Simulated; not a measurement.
Method: DFT PBE, scalar-relativistic, plane waves, PAW. All cells share a 420 eV cutoff and Γ-centred k meshes spaced at most 0.3 Å⁻¹ (0.19 for metals, 2π included).

The zero of energy is the lowest elemental structures computed at the same level (Cl₂, F₂, H₂, N₂, O₂ as molecules); no fitted shifts are applied.

These are static lattice energies at zero pressure. Larger cells and other orderings weren't all tried, so the list isn't exhaustive. The k mesh leaves about 4 meV/atom of noise in metals. Weakly bound directions are ill-defined at this level, which has no dispersion term. Spin–orbit coupling is left out.

A binary system A–B gave these lowest structures, with A the less electronegative element:

```
 x(B)         space group  V (Å³/atom)  ΔE_f (eV/atom)  gap on mesh (eV)
0.250     Pm-3m (No. 221)         30.7            0.20              0.00
0.400      R-3c (No. 167)         43.3           -0.08              0.00
0.500       C2/m (No. 12)         41.1           -0.49              0.87
0.600       R32 (No. 155)         42.9           -0.30              0.00
0.667  P4_2/nmc (No. 137)         39.9           -0.42              0.00
0.750       C2/m (No. 12)         43.4           -0.77              2.89
```

Q: A is a p-block element of period 6 and B is a p-block element of period 4. Which are they?

A: A = Bi, B = Br.

Cost: 18 of the runs behind this (PBE cell relaxation; inputs of 2 to 16 atoms) took 11 s to 12 min of wall time each (median 86 s), on 1 to 4 threads of various AMD EPYC, Arm Neoverse and Intel Xeon processors. Launch command of the longest: `dft run input.yaml --threads 1 --pin off --max-ram 2560MiB --backend cpu --events-out ev --progress --plain --runs-dir out`. The hosts were shared with other jobs. The program was a development build.
